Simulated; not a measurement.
BaF2:
```yaml
crystal:
  lattice:
    - [0.00000, 3.06861, 3.06861]
    - [3.06861, 0.00000, 3.06861]
    - [3.06861, 3.06861, 0.00000]
  atoms:
    - { symbol: Ba, position: [0.00000, 0.00000, 0.00000] }
    - { symbol: F, position: [0.25000, 0.25000, 0.25000] }
    - { symbol: F, position: [0.75000, 0.75000, 0.75000] }
```

Relaxed with PBEsol.

Question: Give the optical modes at the zone centre with their infrared activity from DFPT, PBEsol (plane waves, PAW).

Answer: Transverse frequencies, without the LO–TO term; a row sums one degenerate level.

```csv
ω (cm⁻¹),degeneracy,IR ((D/Å)²/amu),activity,symmetry
180,3,15.99,IR,T1u
241,3,0.00,IR-inactive,T2g
```

Question: How high does the top mode go among those that the LO–TO term moves?

Answer: 337 cm⁻¹ for q along x.

Space group Fm-3m (fluorite). The PBEsol relaxation kept the symmetry of its start. Spin–orbit coupling is left out wherever it is not named.

Potentials: the earlier of the program's two PAW sets. The files were generated under PBE; for other functionals the program regenerates the frozen cores, and for LDA and PBEsol the local potential too.
